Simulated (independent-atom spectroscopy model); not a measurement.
## Li₃TiP₂O₈: electron backscattering and penetration

Material: Li₃TiP₂O₈, density 3.009 g/cm³ (from a DFT-relaxed cell). Monte Carlo simulation with 6000 electron tracks, free-atom Dirac elastic cross sections and the Joy-Luo stopping power; no straggling, secondaries or channelling.

Beam tilt 0° from the normal.

```tsv
beam (keV)	backscatter coefficient	mean exit energy / beam energy	depth holding 99 % of tracks (nm)	median deposition depth (nm)	radius holding 90 % of exits (nm)
2	0.15	0.62	61	23	34
10	0.13	0.60	870	340	520
15	0.13	0.59	1800	700	1100
```

Run: 0.69 s of CPU time on 1 thread of Intel(R) Xeon(R) Processor @ 2.60GHz (shared host), peak memory 0.87 GiB.
